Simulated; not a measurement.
## AlB2-type AcZn2

The computed numbers are results of PBEsol, scalar-relativistic (no spin polarisation) in a plane-wave PAW code at 600 eV, 8×8×8 k-mesh, Gaussian smearing of 0.05 eV; PAW files: the program's generated set soft_2.

```cif
data_structure
_symmetry_space_group_name_H-M 'P6/mmm'
_symmetry_Int_Tables_number 191
_cell_length_a 4.3174
_cell_length_b 4.3174
_cell_length_c 4.5822
_cell_angle_alpha 90.000
_cell_angle_beta 90.000
_cell_angle_gamma 120.000
_cell_volume 73.97
loop_
_atom_site_label
_atom_site_type_symbol
_atom_site_symmetry_multiplicity
_atom_site_Wyckoff_symbol
_atom_site_fract_x
_atom_site_fract_y
_atom_site_fract_z
_atom_site_occupancy
Ac1 Ac 1 a 0.00000 0.00000 0.00000 1
Zn1 Zn 2 d 0.33333 0.66667 0.50000 1
```

The cell came from substitution into a structure type; no database entry of this phase was matched, which doesn't show that none exists.

Which orbitals carry the states at the Fermi level, and how many states are there?

Within 0.1 eV of it: Ac 6d 86 % (shares among the projected shells; no valence p shell of Ac is among them). The density of states at the Fermi level is about 4 states/eV per cell, averaged over 0.3 eV.

Density of states (tetrahedra, averaged over 0.4 eV; states/eV per cell of 3 atoms; energy in eV from the Fermi level; projections on Löwdin-orthogonalised atomic orbitals, summed over sites):

```
    E  total  Ac 6d  Ac 5f  Zn 4s  Ac 7s  Zn 3d
-5.65   0.89   0.10   0.02   0.48   0.12   0.11
-5.25   1.35   0.33   0.02   0.67   0.09   0.17
-4.85   1.15   0.35   0.03   0.55   0.07   0.12
-4.45   0.44   0.11   0.02   0.23   0.03   0.03
-4.05   0.39   0.10   0.02   0.20   0.02   0.02
-3.65   0.90   0.27   0.06   0.43   0.05   0.04
-3.25   0.88   0.27   0.07   0.39   0.07   0.03
-2.85   0.83   0.26   0.07   0.33   0.10   0.02
-2.45   0.78   0.27   0.06   0.22   0.16   0.02
-2.05   0.80   0.30   0.06   0.17   0.19   0.02
-1.65   0.71   0.29   0.06   0.11   0.16   0.01
-1.25   1.59   0.72   0.13   0.15   0.37   0.02
-0.85   1.50   0.74   0.13   0.15   0.23   0.02
-0.45   2.00   1.16   0.14   0.13   0.10   0.02
-0.05   3.70   2.55   0.19   0.13   0.04   0.04
 0.35   3.30   2.01   0.32   0.10   0.09   0.03
 0.75   1.85   1.07   0.30   0.03   0.02   0.02
 1.15   0.68   0.44   0.12   0.01   0.01   0.01
 1.55   0.23   0.15   0.04   0.00   0.01   0.00
 1.95   0.86   0.49   0.21   0.02   0.02   0.01
 2.35   2.19   0.93   0.72   0.11   0.09   0.03
 2.75   1.99   0.80   0.68   0.12   0.07   0.02
 3.15   2.55   0.94   0.99   0.12   0.13   0.02
 3.55   2.97   1.03   1.29   0.15   0.12   0.02
 3.95   3.52   1.02   1.80   0.14   0.12   0.02
 4.35   3.74   0.97   2.17   0.13   0.09   0.02
 4.75   4.29   0.92   2.76   0.15   0.08   0.02
 5.15   7.15   1.22   5.04   0.25   0.17   0.02
```

The calculation's cell holds 45 valence electrons, an odd number. Without magnetic order each band takes two, so one stays part-filled and the crystal must be a metal.

These numbers lack spin–orbit coupling.

Cost: the PBEsol single point behind this (3 atoms in its input) took 29 s on 4 threads (processor not recorded). The program was a development build.
